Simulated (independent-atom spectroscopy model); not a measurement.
# LiNdGe₂: ion backscattering

Material: LiNdGe₂, density 6.045 g/cm³ (from a cell in the Crystallography Open Database). Simulated ion backscattering from a thin film (Rutherford cross sections with L'Ecuyer screening, mean atomic weights, no energy loss or resonances); ideal resolution, and atoms about as light as the ion give no peak.

Conditions: 0.1 MeV ¹H ions, scattering angle 170°.

```csv
energy (keV),assignment,relative intensity,kinematic factor,cross section (b/sr)
56.0,Li,0.27,0.5597,1.13
94.6,Ge,61.1,0.9464,128
97.3,Nd,100.0,0.9727,419
```

Problem. How do the shares of the listed intensity compare with the atomic fractions?

Solution. Nd: 62.0 % of the intensity, 25.0 % of the atoms; Ge: 37.9 % of the intensity, 50.0 % of the atoms; Li: 0.2 % of the intensity, 25.0 % of the atoms. The Rutherford cross section grows roughly as Z².
